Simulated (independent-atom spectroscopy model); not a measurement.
**Electron backscattering and penetration of Ba₂IrO₄**

Material: Ba₂IrO₄, density 8.068 g/cm³ (from a DFT-relaxed cell). Monte Carlo simulation with 6000 electron tracks, free-atom Dirac elastic cross sections and the Joy-Luo stopping power; no straggling, secondaries or channelling.

Input settings:

```yaml
task: "sem"
elements: ["Ba", "Ir", "O"]
counts: [2, 1, 4]
density: 8.068   # g/cm^3
beam_energy: [5, 15, 25]   # keV
tilt: 70   # deg
```

Beam tilt 70° from the normal.

| beam (keV) | backscatter coefficient | mean exit energy / beam energy | depth holding 99 % of tracks (nm) | median deposition depth (nm) | radius holding 90 % of exits (nm) |
| --- | --- | --- | --- | --- | --- |
| 5 | 0.61 | 0.80 | 120 | 27 | 73 |
| 15 | 0.64 | 0.84 | 650 | 160 | 370 |
| 25 | 0.66 | 0.84 | 1500 | 380 | 840 |

Run: 0.87 s of CPU time on 1 thread of Intel(R) Xeon(R) Processor @ 2.60GHz (shared host), peak memory 0.87 GiB.
